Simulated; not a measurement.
Infrared lines of transverse zone-centre modes from the unnamed program at the PBEsol level (PAW):

ω (cm⁻¹): 174 (w), 499 (vs), 615 (m), 660 (w)

**Question.** Which of these materials gives this?
A. TiB2, MoSi2 or CaC2 type
B. B2O3, P3_121 (B on 6c, O on 6c, O on 3a)
C. CrB2, MoSi2 or CaC2 type
D. BAs, P6_222 (B on 3d, As on 3c)

**Answer.** D, BAs, P6_222 (B on 3d, As on 3c)

The start of the workflow was typed in or built on a structure type; neither database checked (COD, Materials Project) lists it. It is not the phase usual at ambient conditions (space group No. 216). The cell was relaxed with PBEsol under the symmetry of its start; of distortions, only those at the zone centre were tested. Its formation energy is positive at this level, so the cell may be metastable or incomplete.

Potentials: the earlier of the program's two PAW sets. The files were generated under PBE; for other functionals the program regenerates the frozen cores, and for LDA and PBEsol the local potential too.
